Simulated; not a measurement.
Total density of states per atom from plane-wave PAW LDA, in 0.25 eV bins, energy from the valence-band maximum:

```
E (eV) | states/eV/atom
    -7.85 | ############### 0.55
    -7.60 | ############# 0.46
    -7.35 | ####### 0.24
    -7.10 | ##### 0.17
    -6.85 | ### 0.11
    -6.60 | ## 0.08
    -6.35 | ## 0.06
    -6.10 | # 0.04
    -5.85 |  0.02
    -5.60 |  0.00
    -5.35 |  0.00
    -5.10 |  0.00
    -4.85 |  0.00
    -4.60 | ### 0.12
    -4.35 | ###### 0.22
    -4.10 | ######### 0.34
    -3.85 | ########## 0.36
    -3.60 | ############# 0.49
    -3.35 | ################ 0.57
    -3.10 | #################### 0.71
    -2.85 | ######################## 0.88
    -2.60 | ######################## 0.86
    -2.35 | ######################## 0.87
    -2.10 | ######################## 0.87
    -1.85 | ######################### 0.89
    -1.60 | ########################## 0.94
    -1.35 | ######################### 0.91
    -1.10 | ###################### 0.81
    -0.85 | #################### 0.71
    -0.60 | ############################## 1.09
    -0.35 | ########## 0.35
    -0.10 |  0.01
     0.15 |  0.00
     0.40 |  0.00
     0.65 |  0.00
     0.90 | # 0.05
     1.15 | ######## 0.30
     1.40 | ##################### 0.75
     1.65 | ######################### 0.91
     1.90 | ##################### 0.75
     2.15 | ################### 0.68
     2.40 | ################# 0.63
     2.65 | ################# 0.60
     2.90 | ################# 0.60
     3.15 | ################# 0.63
     3.40 | ######################## 0.88
     3.65 | ####################### 0.81
     3.90 | ########################## 0.95
     4.15 | ######################## 0.85
     4.40 | ################## 0.66
     4.65 | ################## 0.66
     4.90 | ################### 0.68
     5.15 | ###################### 0.78
     5.40 | ####################### 0.82
```

Question: Pick the material that matches.
A. TePb, rock salt
B. MoN, rock salt
C. HfTe2, R-3m (Hf on 3a, Te on 6c)
D. AlN, rock salt

Answer: A, TePb, rock salt. Top 1 eV of the valence band: Te 5p 72 %, Pb 6s 13 %, Pb 6p 12 %. Bottom 1 eV of the conduction band: Pb 6p 75 %, Te 5s 10 %, Te 5p 10 %. Projections are on Löwdin-orthogonalised atomic valence shells; empty p or d shells of many metals are not among them.

Space group Fm-3m (rock salt). The cell was relaxed with LDA under the symmetry of its start. Scalar-relativistic: spin–orbit coupling is off unless named, which matters more the heavier the elements.

Potentials: the earlier of the program's two PAW sets. The files were generated under PBE; for other functionals the program regenerates the frozen cores, and for LDA and PBEsol the local potential too.
